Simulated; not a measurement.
Values for one crystal, relaxed and computed with DFT-r²SCAN with PAW potentials; other levels are named.

* **Volume per atom**: 22.01 Å³
* **Electronic character**: metallic (no gap)
* **Density of states at the Fermi level**: 0.61 states/eV per atom (mean over ±0.08 eV)
* **Formation energy from the elements (no fitted shifts)**: -0.58 eV/atom

Q: Which of these materials gives this?
A. EuMg2Sb2, P-3m1 (Mg on 2d, Sb on 2d, Eu on 1a)
B. EuZnSi, P6_3/mmc (Zn on 2c, Si on 2d, Eu on 2a)
C. TiSi2, Fddd (Si on 16f, Ti on 8a)
D. V3Si2Mo3, R32 (V on 9d, Si on 6c, Mo on 9e)

A: B, EuZnSi, P6_3/mmc (Zn on 2c, Si on 2d, Eu on 2a)

The workflow started from an entry of the Crystallography Open Database (COD). Whether it is the stable phase at ambient conditions was not checked. Symmetry was held in the r²SCAN relaxation; whether a distortion lowers the energy is not shown. Magnetic state: ferromagnetic, the only order run, not a proven ground state. The 4f shell is in the valence, and the state reached may lie above the lowest one. Other orbital occupations within this spin state were not tried. No Hubbard U is applied. The references are the lowest solids computed at this level, not always the standard phases. Scalar-relativistic: spin–orbit coupling is off unless named, which matters more the heavier the elements.

Potentials: the later of the program's two PAW sets.
